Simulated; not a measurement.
ScRu (CsCl type, space group No. 221) at seven volumes, DFT-PBE with PAW potentials, scaled uniformly. One row is withheld.

```
V (Å³/atom)  P (GPa)
-----------  -------
15.059         16.20
15.555             ?
16.051          4.59
16.548          0.00
17.044         -3.94
17.541         -7.31
18.037        -10.20
```

Problem. Fit the shown pressures and predict the withheld one.

Solution. P = (3/2)B₀(x^(7/2) − x^(5/2))[1 + (3/4)(B′ − 4)(x − 1)] with x = (V₀/V)^(2/3). Least squares on the six rows gives V₀ = 16.548 Å³/atom, B₀ = 141 GPa, B′ = 4.13. At V = 15.555, x = 1.0421 and P = 9.92 GPa. The run itself gave 9.95 GPa.

Space group Pm-3m (CsCl type). The workflow started from an entry of the Crystallography Open Database (COD). Its standing as an ambient phase is unchecked. The PBE relaxation kept the symmetry of its start; whether a distortion lowers the energy is not shown. The run is not spin-polarised.

Potentials: the later of the program's two PAW sets.
